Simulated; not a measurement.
AgI:
```cif
data_AgI
_chemical_formula_sum 'Ag1 I1'
_space_group_name_H-M_alt 'P 1'
_space_group_IT_number 1
_cell_length_a 4.23237
_cell_length_b 4.23237
_cell_length_c 4.23237
_cell_angle_alpha 60.000
_cell_angle_beta 60.000
_cell_angle_gamma 60.000
loop_
_space_group_symop_operation_xyz
  'x, y, z'
loop_
_atom_site_label
_atom_site_type_symbol
_atom_site_fract_x
_atom_site_fract_y
_atom_site_fract_z
_atom_site_occupancy
Ag1 Ag 0.00000 0.00000 0.00000 1
I1 I 0.50000 0.50000 0.50000 1
```

Relaxed with PBEsol.

Q: Decompose the optical modes at the zone centre into irreducible representations, and say which are infrared and Raman allowed.

A: Point group m-3m: Γ_opt = T1u. Infrared: T1u. Raman: none.

Q: Assign frequencies (DFPT, DFT-PBEsol with PAW potentials; without the LO–TO term).

A: T1u 67 cm⁻¹.

Space group Fm-3m (rock salt). This is a known high-pressure phase of the composition, computed here at zero pressure and temperature. The PBEsol relaxation kept the symmetry of its start; phonons show weakly imaginary modes. No spin polarisation was allowed. Spin–orbit coupling is left out wherever it is not named.

Potentials: the earlier of the program's two PAW sets. The files were generated under PBE; for other functionals the program regenerates the frozen cores, and for LDA and PBEsol the local potential too.
